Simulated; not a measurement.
Bi2Se3:
```xyz
5
Lattice="2.0746 1.1978 9.8236 -2.0746 1.1978 9.8236 0.0000 -2.3955 9.8236" Properties=species:S:1:pos:R:3 pbc="T T T"
Bi     0.0000     0.0000    11.7589
Bi     0.0000     0.0000    17.7118
Se     0.0000     0.0000     0.0000
Se     0.0000     0.0000     6.3391
Se     0.0000     0.0000    23.1316
```

Relaxed with r²SCAN+D4. Special points in fractions of this cell's reciprocal vectors: Γ (0.000, 0.000, 0.000); T (0.500, 0.500, 0.500); H2 (0.823, 0.177, 0.500); H0 (0.500, -0.177, 0.177); L (0.500, 0.000, 0.000); S0 (0.338, -0.338, 0.000); S2 (0.662, 0.000, 0.338); F (0.500, 0.000, 0.500).

List the band energies nearest the valence-band maximum at these points for r²SCAN+D4 in a plane-wave PAW code.

In eV from the valence-band maximum; about four levels below and three above (degenerate sets whole), none deeper than 8.9 eV; points with the same levels are listed once.

```
k                          below           above
--  ----------------------------  --------------
Γ   -1.74 -1.74 -1.18 -1.18 0.00  0.68 1.78 1.78
T        -1.29 -1.29 -1.28 -0.33  0.90 1.98 1.98
H2       -2.64 -1.78 -0.97 -0.65  2.10 2.71 3.17
L        -2.75 -1.90 -1.24 -0.56  1.30 2.39 3.39
S0       -2.87 -1.74 -1.03 -0.66  2.12 2.93 2.98
F        -1.85 -1.66 -1.50 -1.00  1.72 2.36 2.86
```

Space group R-3m. The r²SCAN+D4 relaxation kept the symmetry of its start. Spin–orbit coupling is left out wherever it is not named.

Potentials: the earlier of the program's two PAW sets. The files were generated under PBE; for other functionals the program regenerates the frozen cores, and for LDA and PBEsol the local potential too.
